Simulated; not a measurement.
**SnTe, first-principles data**

SnTe:
```
CELL_PARAMETERS angstrom
      5.43578     0.00000     0.00000
     -2.71789     4.70752     0.00000
      0.00000     0.00000     6.52913
ATOMIC_POSITIONS crystal
  Sn 0.66667 0.33333 0.04675
  Sn 0.33333 0.66667 0.54675
  Te 0.66667 0.33333 0.57845
  Te 0.33333 0.66667 0.07845
```

Space group P6_3mc (No. 186); conventional cell a = b = 5.436 Å, c = 6.529 Å, α = β = 90.00°, γ = 120.00°.

Method: DFT-PBE with PAW potentials. Geometry: relaxed at this level of theory. Other levels are named where they apply.

**Cell and energy**

```yaml
volume_per_atom: 41.77 Å³
density: 4.90 g/cm³
Formation energy from the elements (no fitted shifts): -0.17 eV/atom
```

**Electronic structure**

```yaml
band_gap: 0.66 eV (indirect)
valence_band_maximum: at H
conduction_band_minimum: on the K–Γ line, 72 % of the way from K (6 equivalent valleys)
smallest_direct_gap_on_the_standard_path: 0.75 eV
electron_effective_mass: 0.86, 1.3, 3.0 mₑ (principal values)
```

**Mechanics**

```yaml
Bulk modulus (Birch–Murnaghan fit): 23.9 GPa
Pressure derivative B′: 6.4
```

The cell is a constructed one: a structure type filled with these elements; neither database checked (COD, Materials Project) lists it. It is not the phase usual at ambient conditions (space group No. 225). The PBE relaxation kept the symmetry of its start; whether a distortion lowers the energy is not shown. The references are the lowest solids computed at this level, not always the standard phases. Spin–orbit coupling is left out wherever it is not named.

Potentials: the later of the program's two PAW sets.
